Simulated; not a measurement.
LiPS3:
```cif
data_Li4P4S12
_chemical_formula_sum 'Li4 P4 S12'
_space_group_name_H-M_alt 'C2/m'
_space_group_IT_number 12
_space_group_name_Hall '-C 2y'
_cell_length_a 11.23390
_cell_length_b 7.06331
_cell_length_c 6.61155
_cell_angle_alpha 90.000
_cell_angle_beta 125.904
_cell_angle_gamma 90.000
loop_
_space_group_symop_operation_xyz
  'x, y, z'
  '-x, -y, -z'
  '-x, y, -z'
  'x, -y, z'
  'x+1/2, y+1/2, z'
  '-x+1/2, -y+1/2, -z'
  '-x+1/2, y+1/2, -z'
  'x+1/2, -y+1/2, z'
loop_
_atom_site_label
_atom_site_type_symbol
_atom_site_symmetry_multiplicity
_atom_site_Wyckoff_symbol
_atom_site_fract_x
_atom_site_fract_y
_atom_site_fract_z
_atom_site_occupancy
Li1 Li 4 g 0.00000 0.24240 0.00000 1
P1 P 4 i 0.15187 0.00000 0.57700 1
S1 S 4 h 0.50000 0.27947 0.50000 1
S2 S 4 i 0.19419 0.00000 0.32274 1
S3 S 4 i 0.18012 0.50000 0.06556 1
```
(The calculation used a cell of 10 atoms; values per cell refer to that cell.)

Relaxed at zero pressure with r²SCAN (plane waves, PAW).

**Question.** The volume is raised by 3 % and shape and atoms relax at that volume. What pressure results, and how do the axes share the change?

**Answer.** -0.5 GPa; b grows by 1.2 %, c by 1.4 % and a by less than either; the energy rises by 1 meV/atom.

**Question.** The gap sampled on the k-mesh is 2.14 eV before. And after?

**Answer.** 2.16 eV.

**Question.** Give the new structure.

**Answer.** 
In another setting of the monoclinic cell (new a = old a + 2c, new c = old −c, b unchanged), so a, β and the z coordinates don't compare directly with those above:

Space group C2/m (No. 12); a = 11.318 Å, b = 7.146 Å, c = 6.707 Å, α = γ = 90.00°, β = 126.20°

```json
[
 {"atom": "Li", "site": "4g", "symmetry": "2", "x": "0.0000", "y": "0.2427", "z": "0.0000"},
 {"atom": "P", "site": "4i", "symmetry": "m", "x": "0.1509", "y": "0.0000", "z": "0.7260"},
 {"atom": "S", "site": "4h", "symmetry": "2", "x": "0.5000", "y": "0.2820", "z": "0.5000"},
 {"atom": "S", "site": "4i", "symmetry": "m", "x": "0.1914", "y": "0.0000", "z": "0.0592"},
 {"atom": "S", "site": "4i", "symmetry": "m", "x": "0.1802", "y": "0.5000", "z": "0.2907"}
]
```

The phase is kept; no other phase was compared at this pressure.

The workflow started from an entry of the Crystallography Open Database (COD). Whether it is the stable phase at ambient conditions was not checked. Symmetry was held in the r²SCAN relaxation; whether a distortion lowers the energy is not shown.

Potentials: the later of the program's two PAW sets.
